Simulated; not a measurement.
SnS (rock salt, space group No. 225) at seven volumes, the unnamed program at the PBE level (PAW), scaled uniformly. One row is withheld.

```json
[
 {"V (Å³/atom)": "22.707", "P (GPa)": "6.38"},
 {"V (Å³/atom)": "23.456", "P (GPa)": "3.98"},
 {"V (Å³/atom)": "24.204", "P (GPa)": "1.92"},
 {"V (Å³/atom)": "24.953", "P (GPa)": "0.16"},
 {"V (Å³/atom)": "25.701", "P (GPa)": "-1.36"},
 {"V (Å³/atom)": "26.450", "P (GPa)": "-2.67"},
 {"V (Å³/atom)": "27.199", "P (GPa)": "?"}
]
```

**Question.** Fit the shown pressures and predict the withheld one.

**Answer.** P = (3/2)B₀(x^(7/2) − x^(5/2))[1 + (3/4)(B′ − 4)(x − 1)] with x = (V₀/V)^(2/3). Least squares on the six rows gives V₀ = 25.025 Å³/atom, B₀ = 53.9 GPa, B′ = 4.04. At V = 27.199, x = 0.9460 and P = -3.80 GPa. The run itself gave -3.79 GPa.

Space group Fm-3m (rock salt). The start of the workflow was typed in or built on a structure type; the Crystallography Open Database files this formula in space group No. 225, but the cells were not matched. It is not the phase usual at ambient conditions (space group No. 62). The cell keeps a stress of up to 0.2 GPa. The cell was relaxed with PBE under the symmetry of its start; whether a distortion lowers the energy is not shown. The volume moved by 17 % from the start of the relaxation. Spin–orbit coupling is left out wherever it is not named.

Potentials: the earlier of the program's two PAW sets.
